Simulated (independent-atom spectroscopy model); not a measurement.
# X-ray reflectivity of Nb₂O₅ / Nb / GaAs / TiN / SiO₂

Model calculation of the specular X-ray reflectivity by Parratt recursion with Névot-Croce roughness and Henke factors; no beam divergence or background; θ is the grazing angle of incidence, not 2θ. Photon energy 8047.8 eV; layers from the top.

```
layer  density (g/cm³)  thickness (nm)  roughness of its top (nm)
Nb₂O₅             4.28            14.5                       0.91
   Nb             8.33            5.83                        0.7
 GaAs             4.69            3.41                       0.88
  TiN             4.93            23.8                       0.72
 SiO₂              2.2       substrate                       0.58
```

```
θ (°)  log₁₀ R
 0.07    -0.01
 0.09    -0.01
 0.11    -0.02
 0.13    -0.02
 0.15    -0.02
 0.17    -0.03
 0.19    -0.03
 0.21    -0.04
 0.23    -0.05
 0.25    -0.06
 0.27    -0.08
 0.29    -0.11
 0.31    -0.20
 0.33    -0.56
 0.35    -1.07
 0.37    -1.06
 0.39    -0.88
 0.41    -0.93
 0.43    -0.83
 0.45    -0.78
 0.47    -0.93
 0.49    -1.29
 0.51    -1.71
 0.53    -1.90
 0.55    -1.89
 0.57    -1.74
 0.59    -1.65
 0.61    -1.73
 0.63    -1.91
 0.65    -1.96
 0.67    -1.91
 0.69    -2.00
 0.71    -2.36
 0.73    -3.23
 0.75    -4.30
 0.77    -3.51
 0.79    -4.12
 0.81    -3.97
 0.83    -3.20
 0.85    -3.11
 0.87    -3.53
 0.89    -4.98
 0.91    -3.44
 0.93    -3.13
 0.95    -3.22
 0.97    -3.52
 0.99    -3.41
 1.01    -3.12
 1.03    -3.06
 1.05    -3.22
```

The reflectivity stays below one half from 0.33° on. Away from its ends the grid shows 8 minima deeper than 0.02 in log₁₀ R, and log₁₀ R is -3.2 at 1.05°.
